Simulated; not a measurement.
# From formation energies to a reaction energy: Pd2Pt

Theory: DFT PBE, scalar-relativistic, plane waves, PAW. All cells share a 420 eV cutoff and Γ-centred k meshes spaced at most about 0.3 Å⁻¹ (about 0.25 or finer for metals, 2π included). No spin polarisation.

Formation energies are uncorrected and refer to the elements' standard structures at the same level.

Temperature and zero-point effects are left out. Spin–orbit coupling, which can matter for Pt, is left out.

A trial structure of Pd2Pt (reached from: Na2S type (Fm-3m); relaxed: space group Fm-3m (No. 225), a = 6.068 Å) has a formation energy of 0.413 eV/atom. At its composition the lowest mixture among the elements and 2 reference phases computed alike (others may be missing) consists of these:

```tsv
phase	source	ΔE_f (eV/atom)
Pd (solid)	element	0.000
PdPt (R-3m)	Materials Project	-0.034
```

Question: Write the balanced decomposition and find its energy per atom, per formula unit and per mole of formula units.

Answer: Balancing Pd and Pt gives Pd2Pt → Pd + PdPt. The left side holds 3 atoms, and the products take 1/3 (Pd) and 2/3 (PdPt) of them. The mixture therefore lies at 1/3 × (0.000) + 2/3 × (-0.034) = -0.023 eV/atom. The reaction energy is -0.023 − (0.413) = -0.436 eV/atom. Times 3 atoms that is -1.308 eV per Pd2Pt, and times 96.485 it is -126 kJ per mole of Pd2Pt. Decomposition is downhill, so the trial structure is unstable against this mixture.
